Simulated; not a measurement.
## C: computed property card

C:
```xyz
6
Lattice="3.5564 0.0000 0.0000 -1.7782 3.0799 0.0000 0.0000 0.0000 3.3573" Properties=species:S:1:pos:R:3 pbc="T T T"
C      0.0000     1.4316     0.8393
C      0.5384     2.3641     1.9584
C     -0.5384     2.3641     3.0775
C      1.7782     1.6483     2.5179
C      1.2398     0.7158     0.2798
C      2.3166     0.7158     1.3989
```

Space group P6_122 (No. 178); conventional cell a = 3.5564 Å, b = 3.5564 Å, c = 3.3573 Å, α = 90.00°, β = 90.00°, γ = 120.00°.

Method: PBEsol (plane waves, PAW). The cell and atoms are relaxed at this level. Other levels are named where they apply.

Cell and energy:

- Volume per atom: 6.13 Å³
- Density: 3.25 g/cm³

Electronic structure:

* **Band gap**: 3.99 eV (indirect)
* **Valence-band maximum**: on the L–M line, 8 % of the way from L
* **Conduction-band minimum**: on the Γ–A line, 39 % of the way from Γ (2 equivalent valleys)
* **Smallest direct gap on the standard path**: 4.84 eV
* **Electron effective mass**: 0.29, 5.5, 5.5 mₑ (principal values)
* **HSE06 gap on the PBEsol cell**: 5.39 eV

Mechanics:

Bulk modulus (Birch–Murnaghan fit): 401 GPa
Pressure derivative B′: 3.7
Elastic constants (relaxed ions, GPa): C11 = 930, C12 = 186, C13 = 133, C33 = 861, C44 = 500
Mechanical stability: stable (all eigenvalues of C positive)
Hill bulk and shear moduli: 402 and 421 GPa
Young's modulus: 937 GPa
Poisson's ratio: 0.11
Debye temperature from the elastic constants: 2030 K
Piezoelectric stress constants (proper, relaxed ions, C/m²): e14 = -0.10, e25 = 0.10

Dielectric response:

- Electronic dielectric constant ε∞ (DFPT) = 5.27 (xx = yy), 5.41 (zz)

Phonons:

* **Highest zone-centre frequency**: 152.0 meV
* **Zone-centre stability**: no imaginary mode at Γ
* **Dynamical stability on the path**: stable (no imaginary branch)
* **Zero-point energy**: 175.9 meV/atom
* **Vibrational entropy at 300 K**: 2.6 J/(K·mol of atoms)

The start of the workflow was typed in or built on a structure type; neither database checked (COD, Materials Project) lists it. It is not the phase usual at ambient conditions (space group No. 194, 227). The cell was relaxed with PBEsol under the symmetry of its start.

Potentials: the earlier of the program's two PAW sets. The files were generated under PBE; for other functionals the program regenerates the frozen cores, and for LDA and PBEsol the local potential too.
